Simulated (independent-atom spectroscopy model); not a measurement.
Simulated ion backscattering from a thin film (Rutherford cross sections with L'Ecuyer screening, mean atomic weights, no energy loss or resonances); ideal resolution, and atoms about as light as the ion give no peak. Conditions: 0.3 MeV ¹H ions, scattering angle 120°.

Question: Which composition gives this spectrum?

```csv
energy (keV),relative intensity
226.6,2.5
285.0,18.3
294.3,100.0
```

In this model the signal per atom, relative to the largest, is 0.00630 for the peak at 226.6, 0.183 for the peak at 285.0, 1.00 for the peak at 294.3.

A. GdCo₂B₂
B. GdCo₃B₂
C. GdCoB₄
D. GdCo₄B₄

Answer: C. Assignments: 226.6 B, 285.0 Co, 294.3 Gd. Intensity over signal per atom gives B 2.5/0.00630 ≈ 400, Co 18.3/0.183 ≈ 100, Gd 100.0/1.00 ≈ 100, in the ratio 4 : 1 : 1.
